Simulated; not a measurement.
Relaxed CsSnI$_{3}$ (cubic perovskite):

```
CsSnI3
1.0
   12.54244     0.00000     0.00000
    6.27122     6.27122     0.00000
    6.27122     0.00000     6.27122
Cs Sn I
2 2 6
Direct
  0.00000   0.00000   0.00000
  0.50000   0.00000   0.00000
  0.75000   0.50000   0.50000
  0.25000   0.50000   0.50000
  0.50000   0.50000   0.50000
  0.00000   0.50000   0.50000
  0.00000   0.50000   0.00000
  0.50000   0.50000   0.00000
  0.00000   0.00000   0.50000
  0.50000   0.00000   0.50000
```

The atoms are displaced by Q × the pattern below (from a DFPT mode at R = (0.5, 0.5, 0.5), largest move 1; Q in Å), at fixed cell. It is one choice among 3 degenerate patterns. (q is in reciprocal vectors of the primitive cell; the cell shown is doubled to hold the pattern.)

```
atom      x       y       z
----  -----  ------  ------
I7    0.000  -1.000   0.000
I8    0.000   1.000   0.000
I9    0.000   0.000   1.000
I10   0.000   0.000  -1.000
```

Atoms not listed stay in place.

These are PBE (plane waves to 420 eV, PAW, scalar-relativistic) values and carry that method's errors. k mesh 6×6×6 (Γ-centred), Fermi-Dirac smearing 0.05 eV. The energy includes the smearing's −TS. CsSnI3 was relaxed with its symmetry unable to fall. Spin-orbit coupling is left out, though I is heavy. The PAW data are the program's earlier set. This is a high-temperature form of CsSnI3. The zero of ΔE is the undisplaced structure.

| Q (Å) | ΔE (meV/cell) |
|---|---|
| -0.660 | -43.9 |
| -0.550 | -50.7 |
| -0.440 | -43.3 |
| -0.330 | -29.2 |
| -0.220 | -14.5 |
| -0.110 | withheld |
| 0.000 | 0.0 |
| 0.110 | withheld |
| 0.220 | -14.5 |
| 0.330 | -29.2 |
| 0.440 | -43.3 |
| 0.550 | -50.7 |
| 0.660 | -43.9 |

Problem. Fit an even polynomial form (powers 2, 4) to the given rows and predict ΔE at Q = -0.110.

Solution. Least squares on the 11 given rows: ΔE = (-322.0)·Q² + (508.4)·Q⁴, in meV/cell with Q in Å; root-mean-square residual 0.12 meV/cell. At -0.110 the fit gives -3.8 meV/cell; the calculation gives -3.9 meV/cell, so the interpolation is off by 0.1 (+2.6 %). The quadratic term alone would give -3.9 meV/cell: it is negative, as the undisplaced cell is unstable along this move.

(For displaced atoms, the force is minus the slope of the energy, and its curvature is a force constant, which sets phonon frequencies.)
